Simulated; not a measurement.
SiSe2 (SiS2 type, space group Ibam)

```xyz
6
Lattice="-3.1507 4.6508 2.9278 3.1507 -4.6508 2.9278 3.1507 4.6508 -2.9278" Properties=species:S:1:pos:R:3 pbc="T T T"
Se     1.8579     3.4575     2.9278
Se     1.2928    -1.1933     2.9278
Se     1.8579     5.8441     0.0000
Se     1.2928     1.1933     0.0000
Si     0.0000     0.0000     4.3917
Si     0.0000     0.0000     1.4639
```

In this cell atom 2 (Se, nearest neighbour Si at 2.289 Å; its periodic images, 5.9 Å or more away, move with it) is moved by s towards the nearest neighbour, unit vector (-0.565, 0.521, -0.640); all other atoms and the cell stay fixed.

These are PBEsol (plane waves to 420 eV, PAW, scalar-relativistic) values and carry that method's errors. k mesh 6×6×6 (Γ-centred), Fermi-Dirac smearing 0.05 eV. F∥ is the force on the atom along that direction. SiSe2 was relaxed with its symmetry unable to fall.

```json
[
 {"s (Å)": "-0.230", "F∥ (eV/Å)": "1.946"},
 {"s (Å)": "-0.184", "F∥ (eV/Å)": "1.678"},
 {"s (Å)": "-0.138", "F∥ (eV/Å)": "1.359"},
 {"s (Å)": "-0.092", "F∥ (eV/Å)": "0.980"},
 {"s (Å)": "-0.046", "F∥ (eV/Å)": "0.531"},
 {"s (Å)": "0.000", "F∥ (eV/Å)": "-0.001"},
 {"s (Å)": "0.046", "F∥ (eV/Å)": "-0.630"},
 {"s (Å)": "0.092", "F∥ (eV/Å)": "-1.374"},
 {"s (Å)": "0.138", "F∥ (eV/Å)": "-2.253"},
 {"s (Å)": "0.184", "F∥ (eV/Å)": "-3.292"},
 {"s (Å)": "0.230", "F∥ (eV/Å)": "-4.520"}
]
```

**Question.** What is the force constant k = d²E/ds² of this move at s = 0?

**Answer.** 12.6 eV/Å². The forces along the line at the two nearest points give (0.531 − (-0.630)) / (2·0.046) = 12.62 eV/Å²; the next pair corrects for the finite step.

(For displaced atoms, the force is minus the slope of the energy, and its curvature is a force constant, which sets phonon frequencies.)
